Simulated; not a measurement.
ZrSiS:
```
ZrSiS
1.0
    3.49780     0.00000     0.00000
    0.00000     3.49780     0.00000
    0.00000     0.00000     7.97355
Zr Si S
2 2 2
Direct
  0.00000   0.50000   0.72853
  0.50000   0.00000   0.27147
  0.00000   0.00000   0.00000
  0.50000   0.50000   0.00000
  0.50000   0.00000   0.62021
  0.00000   0.50000   0.37979
```

Relaxed with LDA.

### Question
Decompose the optical modes at the zone centre into irreducible representations, and say which are infrared and Raman allowed.

### Answer
Point group 4/mmm: Γ_opt = 2A1g + 2A2u + B1g + 3Eg + 2Eu. Infrared: A2u, Eu. Raman: A1g, B1g, Eg.

### Question
Assign frequencies (DFPT, LDA (plane waves, PAW)).

### Answer
Eg 136, Eu 198, A1g 212, A2u 283, Eu 296, A1g 297, B1g 304, Eg 330, A2u 348, Eg 366 cm⁻¹.

Subscripts of B labels follow the axes of the standard setting.

Space group P4/nmm. The workflow started from a Materials Project entry (that database holds measured and hypothetical structures alike); the Crystallography Open Database files this formula in space group No. 129, but the cells were not matched. Whether it is the stable phase at ambient conditions was not checked. The cell was relaxed with LDA under the symmetry of its start; of distortions, only those at the zone centre were tested. The run is not spin-polarised. As this level gives no gap, phonon frequencies hold no LO–TO term and depend on the k-mesh and smearing (Fermi–Dirac, 0.1 eV here).

Potentials: the later of the program's two PAW sets.
